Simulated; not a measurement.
# K₂Pt: what symmetry allows forces and stress to be

```yaml
crystal:
  lattice:
    - [0.00000, 3.78335, 3.39084]
    - [3.60370, -0.10849, 3.49933]
    - [3.60370, 3.89184, -0.10849]
  atoms:
    - { symbol: K, position: [0.73755, 0.76245, 0.76245] }
    - { symbol: K, position: [0.27799, 0.22201, 0.22201] }
    - { symbol: Pt, position: [0.98446, 0.01554, 0.01554] }
```

Theory: DFT PBEsol, scalar-relativistic, plane waves, PAW.

Cutoff 420 eV; k points 6×6×6 on the computed 3-atom cell (Γ-centred); Gaussian smearing, width 0.02 eV; no spin polarisation.

This distorted cell has space group C2, with 2 operations.

Task: Without a calculation: in which directions can each atom feel a force?

Result: A force must be left unchanged by every operation that keeps its atom in place, so it lies in the space that those operations leave fixed. Atoms that the group maps onto each other feel forces of one size.
```csv
atom,site symmetry,operations at the site,equivalent to atom,allowed force (Cartesian)
K1,2,2,1,"along (1.00, 0.00, 0.00)"
K2,2,2,2,"along (1.00, 0.00, 0.00)"
Pt3,2,2,3,"along (1.00, 0.00, 0.00)"
```

That leaves 3 independent force components of 9, tied by 1 condition that the forces sum to zero, so 2 remain. A relaxation in this cell that keeps the symmetry moves the atoms in these directions alone.

Task: And the stress tensor?

Result: It must be invariant under the point group, which leaves 4 independent components: xz, xy vanish.

Task: Do the computed values obey this?

Result: Yes. Forces (eV/Å):
```
K1  -0.302  0.000  0.000
K2   0.653  0.000  0.000
Pt3 -0.351  0.000  0.000
```

Stress (GPa, compression positive, xx yy zz yz xz xy): 2.04 0.56 2.57 1.66 0.00 0.00. The program imposes the same operations on density, forces and stress, so this confirms the analysis and is no independent test of the calculation.

Spin–orbit coupling is left out, which can shift energies with elements as heavy as these.

The PBEsol single point behind this (3 atoms in its input) took 6 s on one thread (processor not recorded). The program was a development build.
